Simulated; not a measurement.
A starting guess for AlRu:

```
CELL_PARAMETERS angstrom
      1.32486     0.76491     4.23300
     -1.32486     0.76491     4.23300
      0.00000    -1.52981     4.23300
ATOMIC_POSITIONS crystal
  Al 0.00000 0.00000 0.00000
  Ru 0.50000 0.50000 0.50000
```

Task: What pressure does the unnamed program at the PBE level (PAW) find here?

Result: 23.1 GPa.

Task: Cell and atoms are relaxed under the start's symmetry. What changes?

Result: The volume grows by 10.3 % and the energy changes by -194 meV/atom; space group R-3m. Structure at the end of this first relaxation, on a 14×14×14 k-mesh:
```
CELL_PARAMETERS angstrom
      1.44048     0.83166     3.94873
     -1.44048     0.83166     3.94873
      0.00000    -1.66333     3.94873
ATOMIC_POSITIONS crystal
  Al 0.00000 0.00000 0.00000
  Ru 0.50000 0.50000 0.50000
```

A made-up cell: these elements were put on the sites of a structure type; neither database checked (COD, Materials Project) lists it. COD files the formula under space group No. 221, so this cell is another polymorph or a model. Its standing as an ambient phase is unchecked. Symmetry was held in the PBE relaxation; its stability against distortions is not shown here. The run is not spin-polarised.

Potentials: the later of the program's two PAW sets.
